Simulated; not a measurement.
Hg (simple rhombohedral, R-3m) at seven volumes, PBE in a plane-wave PAW code, shape and atoms relaxed at each. One row is withheld.

```tsv
V (Å³/atom)	P (GPa)
26.726	1.79
27.607	0.98
28.488	0.36
29.369	-0.01
30.250	-0.32
31.131	?
32.012	-0.83
```

Fit the shown pressures and predict the withheld one.

P = (3/2)B₀(x^(7/2) − x^(5/2))[1 + (3/4)(B′ − 4)(x − 1)] with x = (V₀/V)^(2/3). Least squares on the six rows gives V₀ = 29.290 Å³/atom, B₀ = 13.3 GPa, B′ = 8.37. At V = 31.131, x = 0.9602 and P = -0.62 GPa. The run itself gave -0.59 GPa.

Symmetry was held in the PBE relaxation. The substance is a gas or liquid at ambient conditions; this is its low-temperature solid. The volume moved by 27 % from the start of the relaxation. Scalar-relativistic: spin–orbit coupling is off unless named, which matters more the heavier the elements.

Potentials: the later of the program's two PAW sets.
